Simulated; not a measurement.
BaLiF$_{3}$:
```xyz
5
Lattice="3.9816 0.0000 0.0000 0.0000 3.9816 0.0000 0.0000 0.0000 3.9816" Properties=species:S:1:pos:R:3 pbc="T T T"
Ba     0.0000     0.0000     0.0000
Li     1.9908     1.9908     1.9908
F      0.0000     1.9908     1.9908
F      1.9908     0.0000     1.9908
F      1.9908     1.9908     0.0000
```

Relaxed with r²SCAN. Special points in fractions of this cell's reciprocal vectors: Γ (0.000, 0.000, 0.000); X (0.000, 0.500, 0.000); M (0.500, 0.500, 0.000); R (0.500, 0.500, 0.500).

Problem. List the band energies nearest the valence-band maximum at these points for r²SCAN with spin–orbit coupling in a plane-wave PAW code.

Solution. In eV from the valence-band maximum; about four levels below and three above (degenerate sets whole), none deeper than 8.9 eV; points with the same levels are listed once.

| k | below | above |
|---|---|---|
| Γ | 0.00 0.00 0.00 0.00 | 7.36 7.36 7.36 7.36 |
| X | -0.54 -0.54 -0.50 -0.50 | 8.78 8.78 9.47 9.47 |
| M | -0.28 -0.28 -0.24 -0.24 | 9.70 9.70 9.92 9.92 |
| R | -0.20 -0.20 -0.20 -0.20 | 8.88 8.88 8.88 8.88 |

Space group Pm-3m (cubic perovskite). The workflow started from a Materials Project entry (that database holds measured and hypothetical structures alike); the Crystallography Open Database copy checked does not list it. Its standing as an ambient phase is unchecked. Symmetry was held in the r²SCAN relaxation; its stability against distortions is not shown here.

Potentials: the later of the program's two PAW sets.
